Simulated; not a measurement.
LaNiO₃ in space group R-3c (No. 167; La on 6a, Ni on 6b, O on 18e) at seven volumes, PBEsol (plane waves, PAW), shape and atoms relaxed at each. One row is withheld.

```json
[
 {"V (Å³/atom)": "9.948", "P (GPa)": "22.12"},
 {"V (Å³/atom)": "10.276", "P (GPa)": "13.57"},
 {"V (Å³/atom)": "10.604", "P (GPa)": "?"},
 {"V (Å³/atom)": "10.932", "P (GPa)": "-0.01"},
 {"V (Å³/atom)": "11.260", "P (GPa)": "-5.24"},
 {"V (Å³/atom)": "11.588", "P (GPa)": "-9.78"},
 {"V (Å³/atom)": "11.916", "P (GPa)": "-13.55"}
]
```

Problem. Fit the shown pressures and predict the withheld one.

Solution. P = (3/2)B₀(x^(7/2) − x^(5/2))[1 + (3/4)(B′ − 4)(x − 1)] with x = (V₀/V)^(2/3). Least squares on the six rows gives V₀ = 10.933 Å³/atom, B₀ = 190 GPa, B′ = 4.40. At V = 10.604, x = 1.0206 and P = 6.21 GPa. The run itself gave 6.22 GPa.

The workflow started from a Materials Project entry (that database holds measured and hypothetical structures alike); the Crystallography Open Database files this formula in space group No. 167, but the cells were not matched. Its standing as an ambient phase is unchecked. Symmetry was held in the PBEsol relaxation; of distortions, only those at the zone centre were tested. The workflow began spin-polarised and lost its moments. No Hubbard U is applied. Spin–orbit coupling is left out wherever it is not named.

Potentials: the earlier of the program's two PAW sets. The files were generated under PBE; for other functionals the program regenerates the frozen cores, and for LDA and PBEsol the local potential too.
